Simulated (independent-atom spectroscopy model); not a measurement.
Calculated: specular X-ray reflectivity by Parratt recursion with Névot-Croce roughness and Henke factors; no beam divergence or background; θ is the grazing angle of incidence, not 2θ. Photon energy 17479.3 eV (λ = 0.7093 Å).

**Question.** A film of HfN lies on GaN (density 6.15 g/cm³, roughness 0.46 nm). What thickness, density and surface roughness give this curve?

```tsv
θ (°)	log₁₀ R
0.1	-0.04
0.15	-0.08
0.2	-0.28
0.25	-0.83
0.3	-2.05
0.35	-2.20
0.4	-2.15
0.45	-2.63
0.5	-3.93
0.55	-3.59
0.6	-3.35
0.65	-3.66
0.7	-4.57
0.75	-5.11
0.8	-4.48
0.85	-4.56
0.9	-5.03
0.95	-5.65
1	-5.50
1.05	-5.47
1.1	-5.70
1.15	-6.05
1.2	-6.25
1.25	-6.31
1.3	-6.46
1.35	-6.69
1.4	-6.91
1.45	-7.08
1.5	-7.24
1.55	-7.44
1.6	-7.64
1.65	-7.84
1.7	-8.04
1.75	-8.23
1.8	-8.44
1.85	-8.65
1.9	-8.86
```

**Answer.** The curve was made with thickness 8.74 nm, density 12.39 g/cm³ and roughness 0.81 nm. In a fit the fringe spacing fixes the thickness, the fringe contrast, and the critical angle where the film's is the higher one, the density, and the decay at high angle the roughness. Three successive clear minima on this grid, from 0.5° to 0.95°, give λ/(2Δsin θ) ≈ 9.0 nm without a refraction correction.
